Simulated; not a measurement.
Unnamed-code input:

Unnamed-code input:
```yaml
crystal:
  lattice:
    - [7.7974877858, 0.0, 0.0]
    - [-3.8987438929, 6.7528225082, 0.0]
    - [0.0, 0.0, 5.5266501073]
  atoms:
    - { symbol: Hf, position: [0.0, 0.7647899494, 0.75] }
    - { symbol: Hf, position: [0.0, 0.2352100506, 0.25] }
    - { symbol: Hf, position: [0.2352100506, 0.0, 0.25] }
    - { symbol: Hf, position: [0.7647899494, 0.0, 0.75] }
    - { symbol: Hf, position: [0.2352100506, 0.2352100506, 0.75] }
    - { symbol: Hf, position: [0.7647899494, 0.7647899494, 0.25] }
    - { symbol: Hf, position: [0.6666666667, 0.3333333333, 0.5] }
    - { symbol: Hf, position: [0.3333333333, 0.6666666667, 0.5] }
    - { symbol: Hf, position: [0.3333333333, 0.6666666667, 0.0] }
    - { symbol: Hf, position: [0.6666666667, 0.3333333333, 0.0] }
    - { symbol: Si, position: [0.0, 0.4052290393, 0.75] }
    - { symbol: Si, position: [0.0, 0.5947709607, 0.25] }
    - { symbol: Si, position: [0.5947709607, 0.0, 0.25] }
    - { symbol: Si, position: [0.4052290393, 0.0, 0.75] }
    - { symbol: Si, position: [0.5947709607, 0.5947709607, 0.75] }
    - { symbol: Si, position: [0.4052290393, 0.4052290393, 0.25] }
    - { symbol: N, position: [0.0, 0.0, 0.5] }
    - { symbol: N, position: [0.0, 0.0, 0.0] }
kpoints:
  mp_grid: { grid: [6, 6, 8] }
hamiltonian:
  xc: r2scan
  pseudopotentials: { kind: paw }
scf:
  occupations: { method: gaussian, width: 0.05 }
relax:
  f_tol: 0.01
  max_steps: 60
  cell: { stress_tol: 0.015 }
output: { eigenvalues: true }
```

Output (shortened):

```
Relaxation: its limit of steps is 60 (relax.max_steps)
Pseudopotentials: kind: paw
Pseudopotential: Hf, paw, valence charge 26
Pseudopotential: Si, paw, valence charge 4
Pseudopotential: N, paw, valence charge 5
Functional definition: r2SCAN
Crystal: 18 atoms, lattice volume = 291.006 Å³
Basis set: ecut = 500 eV, 7371 PW (Γ), exchange–correlation on 240×240×180 points (64 copies of the dense FFT grid, shifted against one another)
Bands: 177, of which v1, the nominal top of the filled ones, is band 147 counted from 1 (146 counted from 0)
Symmetry: 24 space group operations
Space group: P63/mcm (ITA 193), of the structure as read, at distance tolerance 6.6e-5 Å
k-points: 35 of 288
PAW frozen core: Hf, regenerated for the run's functional
PAW frozen core: Si, regenerated for the run's functional
PAW frozen core: N, regenerated for the run's functional
Initial wavefunctions: pseudopotential atomic-orbital guess
Eigensolver: davidson
Functional: x = r2scan, c = r2scan; τ floored in thin density (d = 2e-4 eV/Å³)
all-band conjugate gradients solve this SCF's bands
SCF 1 converged in 11 iterations: F = -161954.448715 eV  dr2 = 4.31e-9
relax step   1: F+E_penalty+E_count = -161954.44871505 eV  Δ(F+E_penalty+E_count) = +0.000e0 eV  max|allowed force component| = 2.125e-2 eV/Å  Δτ_max = 0.0000 Å  P = +0.041 GPa  Ω = 291.006 Å³  (11 SCF iters, dr2 threshold 1.00e-7 eV, accepted)
density extrapolation: transplant  |δρ|_rms = 3.711e-2 e/Å³  SAD shift = 1.178e-2 e/Å³
Crystal: 18 atoms, lattice volume = 290.958 Å³
Initial density: handed on by an earlier stage of this run
Initial wavefunctions: those handed on with the density
SCF 2 converged in 7 iterations: F = -161954.448592 eV  dr2 = 1.67e-8
relax step   2: F+E_penalty+E_count = -161954.44859217 eV  Δ(F+E_penalty+E_count) = +1.229e-4 eV  max|allowed force component| = 3.329e-2 eV/Å  Δτ_max = 0.0024 Å  P = +0.024 GPa  Ω = 290.958 Å³  energy of the carried Pulay correction = +4.931e-6 eV  (7 SCF …
density extrapolation: transplant  |δρ|_rms = 3.712e-2 e/Å³  SAD shift = 7.389e-3 e/Å³
Crystal: 18 atoms, lattice volume = 291.037 Å³
SCF 3 converged in 11 iterations: F = -161954.448777 eV  dr2 = 1.92e-12
relax step   3: F+E_penalty+E_count = -161954.44877674 eV  Δ(F+E_penalty+E_count) = -6.169e-5 eV  max|allowed force component| = 2.405e-5 eV/Å  Δτ_max = 0.0009 Å  P = +0.006 GPa  Ω = 291.037 Å³  energy of the carried Pulay correction = -3.234e-6 eV  (11 SCF iters, accepted)
Crystal: 18 atoms, lattice volume = 291.037 Å³
Initial wavefunctions: pseudopotential atomic-orbital guess (no wavefunctions were taken with the density)
SCF 4 converged in 4 iterations: F = -161954.448780 eV  dr2 = 1.51e-11
relax step   4: F+E_penalty+E_count = -161954.44877951 eV  Δ(F+E_penalty+E_count) = -2.776e-6 eV  max|allowed force component| = 2.414e-5 eV/Å  Δτ_max = 0.0000 Å  P = +0.006 GPa  Ω = 291.037 Å³  stress off target by 6.42e-3 GPa  SCF on the basis re-selected …
SCF converged after 4 iterations
Stability not checked: this state was not tested for a lower state beside it, because too few of the mixer's solves of this state at the end of the SCF gave a …
Free energy (F): -161954.448780 eV
Harris-Foulkes:  -161954.448780 eV  (|F-HF|=2.91e-11)
Internal energy: -161954.442049 eV  (E = F + TS)
E sigma→0 (E₀):  -161954.445414 eV
Entropy (-TS):   -0.006731 eV (-0.374 meV/atom)
Fermi energy:    18.892875 eV
--- Per-component energies (eV) ---
  E_band       = 375.871531
  E_kinetic    = 4766.611351
  E_local      = -56252.154478  (includes V_loc(G=0)·N_el)
  E_nonlocal   = -12247.853218
  E_hartree    = 26600.626445
  E_xc         = -3276.049537
  E_vxc        = -3421.362567  (∫ρ·V_xc dr)
  E_paw        = -72893.906283  (= ΣΔE_a)
  E_vpaw       = 14163.212032  (= ΣTr[D̂ρ^β])
  E_aug_tail   = 0.000050  (compensation charges beyond the density's cutoff)
  E_vtau       = 166.165250  (kinetic-family band-sum trace: ∫τ·v_τ [+ j·A + Jᵃ·Aᵃ] dr)
  E_ewald      = -48654.413869
  E_core_change = 2.697491  (= ΣΔE_core)
  E_smearing   = -0.006731  (= −TS)
  E_closure    = 0.000000  (closes the sum)
  Σ components = -161954.448780   (vs F -161954.448780, Δ=0.00e0)
--- Forces (eV/Å), atoms counted from 1 ---
  atom   1  Hf     0.00000193    -0.00000334     0.00000000
  atom   2  Hf    -0.00000193     0.00000334     0.00000000
  atom   3  Hf     0.00000385     0.00000000     0.00000000
  atom   4  Hf    -0.00000385     0.00000000     0.00000000
  atom   5  Hf     0.00000193     0.00000334     0.00000000
  atom   6  Hf    -0.00000193    -0.00000334     0.00000000
  atom   7  Hf     0.00000000     0.00000000     0.00000000
  atom   8  Hf     0.00000000     0.00000000     0.00000000
  atom   9  Hf     0.00000000     0.00000000     0.00000000
  atom  10  Hf     0.00000000     0.00000000     0.00000000
  atom  11  Si     0.00001207    -0.00002090     0.00000000
  atom  12  Si    -0.00001207     0.00002090     0.00000000
  atom  13  Si     0.00002414     0.00000000     0.00000000
  atom  14  Si    -0.00002414     0.00000000     0.00000000
  atom  15  Si     0.00001207     0.00002090     0.00000000
  atom  16  Si    -0.00001207    -0.00002090     0.00000000
  atom  17  N      0.00000000     0.00000000     0.00000000
  atom  18  N      0.00000000     0.00000000     0.00000000
  max |Σ_I F_I| component: 1.17e-17 eV/Å
--- Stress (GPa, compression-positive) ---
        0.006424       0.000000       0.000000
        0.000000       0.006424       0.000000
        0.000000       0.000000       0.004181
  P = ⅓ Tr σ = 0.0057 GPa (0.057 kbar)
  The stress holds the Pulay correction. Without it, at fixed plane waves, as pw.x and ABINIT print it: P = -0.0109 GPa
  The stress includes an estimate of the error left by incomplete SCF convergence (largest component 0.0000 GPa).
--- Band table (eV; the first three rows and the last of 35) ---
  k-point 0: bands = ["-44.9341", "-44.9112", "-44.9112", "-44.9093", "-44.8991", "-44.8991", "-44.1426", "-44.1425", "-44.0227", "-44.0225", "-13.2933", "-13.2269", "-13.1752", "-13.0537", "-13.0537", "-13.0481", "-13.0481", "-13.0282", "-13.0218", …
  k-point 1: bands = ["-44.9332", "-44.9108", "-44.9108", "-44.9103", "-44.8995", "-44.8995", "-44.1381", "-44.1380", "-44.0273", "-44.0271", "-13.2908", "-13.2352", "-13.1471", "-13.0949", "-13.0949", "-13.0348", "-13.0348", "-12.9974", "-12.9974", …
  k-point 2: bands = ["-44.9305", "-44.9130", "-44.9095", "-44.9095", "-44.9009", "-44.9009", "-44.1252", "-44.1251", "-44.0404", "-44.0403", "-13.2839", "-13.2442", "-13.1233", "-13.1233", "-13.0940", "-13.0656", "-13.0656", "-12.9429", "-12.9429", …
  k-point 34: bands = ["-44.9216", "-44.9216", "-44.9052", "-44.9052", "-44.9052", "-44.9052", "-44.0829", "-44.0829", "-44.0829", "-44.0829", "-13.2638", "-13.2638", "-13.1106", "-13.1106", "-13.1106", "-13.1106", "-12.9763", "-12.9763", "-12.8859", …
  band table: 177 of 177 bands, residual norms ≤ 1.0e-3 eV
--- Relaxed structure (3 steps of the walk, 2 accepted, 1 SCFs on fresh bases) ---
  F+E_penalty+E_count = -161954.44877951 eV   max|allowed force component| = 2.414e-5 eV/Å   (the final SCF, on the basis selected at the relaxed cell)
to start a new deck from the relaxed geometry:
  cell:  # Å, volume = 291.0373 Å³
    - [7.797980816474378, 0.0, 0.0]
    - [-3.898990408237189, 6.753249485290531, 0.0]
    - [0.0, 0.0, 5.526543901653776]
  atoms:
    - { symbol: Hf, position: [0.0, 0.7646756695180722, 0.7499999999999999] }
    - { symbol: Hf, position: [-1.3877643511884356e-17, 0.23532433048192786, 0.25] }
    - { symbol: Hf, position: [0.23532433048192788, 0.0, 0.25] }
    - { symbol: Hf, position: [0.7646756695180722, 0.0, 0.7499999999999999] }
    - { symbol: Hf, position: [0.23532433048192786, 0.23532433048192786, 0.7499999999999999] }
    - { symbol: Hf, position: [0.7646756695180722, 0.7646756695180722, 0.25] }
    - { symbol: Hf, position: [0.6666666666666667, 0.33333333333333326, 0.5] }
    - { symbol: Hf, position: [0.33333333333333326, 0.6666666666666666, 0.5] }
    - { symbol: Hf, position: [0.33333333333333326, 0.6666666666666666, 0.0] }
    - { symbol: Hf, position: [0.6666666666666667, 0.33333333333333326, 0.0] }
    - { symbol: Si, position: [0.0, 0.40518529178035645, 0.7499999999999999] }
    - { symbol: Si, position: [0.0, 0.5948147082196437, 0.25] }
    - { symbol: Si, position: [0.5948147082196437, 0.0, 0.25] }
    - { symbol: Si, position: [0.40518529178035645, 0.0, 0.7499999999999999] }
    - { symbol: Si, position: [0.5948147082196437, 0.5948147082196437, 0.7499999999999999] }
    - { symbol: Si, position: [0.40518529178035645, 0.40518529178035645, 0.25] }
    - { symbol: N, position: [0.0, 0.0, 0.5] }
    - { symbol: N, position: [0.0, 0.0, 0.0] }
```

Cost: about 15 core-minutes (a rough figure) on shared cores.

Space group P6_3/mcm. The first step of the workflow began from a Materials Project structure, measured or hypothetical; the Crystallography Open Database copy checked does not list it. Its standing as an ambient phase is unchecked. The cell was relaxed with r²SCAN under the symmetry of its start; its stability against distortions is not shown here. No spin polarisation was allowed. Spin–orbit coupling is left out wherever it is not named.

Potentials: the later of the program's two PAW sets.

The unnamed code is a plane-wave DFT program.
